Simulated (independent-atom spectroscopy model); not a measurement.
Simulated: specular X-ray reflectivity by Parratt recursion with Névot-Croce roughness and Henke factors; no beam divergence or background; θ is the grazing angle of incidence, not 2θ. Photon energy 8047.8 eV (λ = 1.5406 Å).

Q: A film of WSe₂ lies on SrTiO₃ (density 5.12 g/cm³, roughness 0.7 nm). What thickness, density and surface roughness give this curve?

(θ (°), log₁₀ R): (0.090, -0.01), (0.130, -0.02), (0.170, -0.03), (0.210, -0.03), (0.250, -0.05), (0.290, -0.06), (0.330, -0.09), (0.370, -0.15), (0.410, -0.60), (0.450, -0.85), (0.490, -1.41), (0.530, -1.49), (0.570, -1.55), (0.610, -2.21), (0.650, -2.02), (0.690, -2.03), (0.730, -2.62), (0.770, -2.62), (0.810, -2.43), (0.850, -2.79), (0.890, -3.29), (0.930, -2.91), (0.970, -2.97), (1.010, -3.54), (1.050, -3.59), (1.090, -3.30), (1.130, -3.53), (1.170, -4.22), (1.210, -3.88), (1.250, -3.73), (1.290, -4.10), (1.330, -4.74), (1.370, -4.22), (1.410, -4.18), (1.450, -4.70), (1.490, -5.13), (1.530, -4.60), (1.570, -4.66), (1.610, -5.32), (1.650, -5.47), (1.690, -5.00), (1.730, -5.15), (1.770, -5.98), (1.810, -5.82), (1.850, -5.43), (1.890, -5.66), (1.930, -6.70), (1.970, -6.19), (2.010, -5.88), (2.050, -6.19), (2.090, -7.51), (2.130, -6.58), (2.170, -6.35), (2.210, -6.75), (2.250, -8.45), (2.290, -7.01), (2.330, -6.85), (2.370, -7.32)

A: The curve was made with thickness 27.9 nm, density 9.21 g/cm³ and roughness 0.81 nm. In a fit the fringe spacing fixes the thickness, the fringe contrast, and the critical angle where the film's is the higher one, the density, and the decay at high angle the roughness. Three successive clear minima on this grid, from 1.93° to 2.25°, give λ/(2Δsin θ) ≈ 28 nm without a refraction correction.
